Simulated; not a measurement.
**Question.** Gd (hcp (Mg type), space group No. 194) is relaxed with plane-wave PAW PBE. What lattice parameters of the conventional cell result?

**Answer.** a = 3.619 Å, c = 5.799 Å.

These are the values of the symmetrised cell.

Space group P6_3/mmc (hcp (Mg type)). The cell was relaxed with PBE under the symmetry of its start, as lowered by the spin order. Spin order of the final state: antiferromagnetic, chosen from 5 collinear starts compared on coarse meshes (ties went to the first, and starts can fall back to one state), not a proven ground state. Textbook magnetic order: ferromagnetic. Caveat: open 4f shells can settle in a state that is not the lowest. No Hubbard U is applied. Axis ratios of metals converge slowly with the k-mesh, so a and c are less sure than the volume. Scalar-relativistic: spin–orbit coupling is off unless named, which matters more the heavier the elements.

Potentials: the later of the program's two PAW sets.
